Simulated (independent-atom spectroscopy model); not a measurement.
## X-ray reflectivity of W / Al₂O₃

Calculated: specular X-ray reflectivity by Parratt recursion with Névot-Croce roughness and Henke factors; no beam divergence or background; θ is the grazing angle of incidence, not 2θ. Photon energy 8047.8 eV; layers from the top.

```csv
layer,density (g/cm³),thickness (nm),roughness of its top (nm)
W,18.53,2.76,0.31
Al₂O₃,3.95,substrate,0.46
```

| θ (°) | log₁₀ R |
| --- | --- |
| 0.1 | -0.02 |
| 0.15 | -0.03 |
| 0.2 | -0.04 |
| 0.25 | -0.05 |
| 0.3 | -0.18 |
| 0.35 | -0.34 |
| 0.4 | -0.46 |
| 0.45 | -0.57 |
| 0.5 | -0.68 |
| 0.55 | -0.78 |
| 0.6 | -0.89 |
| 0.65 | -0.99 |
| 0.7 | -1.10 |
| 0.75 | -1.20 |
| 0.8 | -1.31 |
| 0.85 | -1.42 |
| 0.9 | -1.53 |
| 0.95 | -1.65 |
| 1 | -1.77 |
| 1.05 | -1.89 |
| 1.1 | -2.02 |
| 1.15 | -2.16 |
| 1.2 | -2.30 |
| 1.25 | -2.45 |
| 1.3 | -2.61 |
| 1.35 | -2.77 |
| 1.4 | -2.96 |
| 1.45 | -3.15 |
| 1.5 | -3.35 |
| 1.55 | -3.56 |
| 1.6 | -3.77 |
| 1.65 | -3.93 |
| 1.7 | -4.01 |
| 1.75 | -4.02 |
| 1.8 | -3.97 |
| 1.85 | -3.92 |
| 1.9 | -3.87 |
| 1.95 | -3.83 |
| 2 | -3.80 |
| 2.05 | -3.79 |

The reflectivity stays below one half from 0.35° on. Away from its ends the grid shows 1 minimum deeper than 0.02 in log₁₀ R, and log₁₀ R is -3.8 at 2.05°.
